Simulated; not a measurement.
Here is the system:

GeS₂:
```
CELL_PARAMETERS angstrom
     -2.90296     2.90296     4.54609
      2.90296    -2.90296     4.54609
      2.90296     2.90296    -4.54609
ATOMIC_POSITIONS crystal
  Ge 0.00000 0.00000 0.00000
  Ge 0.75000 0.25000 0.50000
  S  0.65188 0.62500 0.52688
  S  0.37500 0.90188 0.02688
  S  0.09812 0.12500 0.47312
  S  0.87500 0.34812 0.97312
```

This is the PBE-relaxed structure.

### Question
All from plane-wave PAW PBE, unless another level is named. Give the electron effective mass.

### Answer
0.45, 0.45, 0.59 mₑ (principal values).

### Question
Predict the hole effective mass.

### Answer
0.38, 1.1, 1.1 mₑ (principal values).

### Question
Predict the weight of the conduction-edge state by species (Voronoi cells).

### Answer
S 75 %, Ge 25 %.

### Question
What about the valence-band maximum?

### Answer
at Γ.

### Question
Predict the weight of the valence-edge state by species (Voronoi cells).

### Answer
S 93 %, Ge 7 %.

Space group I-42d. The workflow started from a Materials Project entry (that database holds measured and hypothetical structures alike); the Crystallography Open Database files this formula in space group No. 122, but the cells were not matched. Whether it is the stable phase at ambient conditions was not checked. Symmetry was held in the PBE relaxation; its stability against distortions is not shown here. Spin–orbit coupling is left out wherever it is not named.

Potentials: the later of the program's two PAW sets.

Edges and masses are those of Kohn–Sham bands, whose gap is no quasiparticle gap.
